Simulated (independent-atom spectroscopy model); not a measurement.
Simulated ion backscattering from a thin film (Rutherford cross sections with L'Ecuyer screening, mean atomic weights, no energy loss or resonances); ideal resolution, and atoms about as light as the ion give no peak. Conditions: 2 MeV ⁴He ions, scattering angle 120°.

Question: Every element of the compound shows at least one peak. Which elements are present, and in what ratio?

```tsv
energy (keV)	relative intensity
269	6.2
927	49.4
1631	100.0
```

In this model the signal per atom, relative to the largest, is 0.00772 for the peak at 269, 0.0823 for the peak at 927, 1.00 for the peak at 1631.

Answer: Li₈CoO₆. Assignments: 269 Li, 927 O, 1631 Co. Intensity over signal per atom gives Li 6.2/0.00772 ≈ 800, O 49.4/0.0823 ≈ 600, Co 100.0/1.00 ≈ 100, in the ratio 8 : 6 : 1.
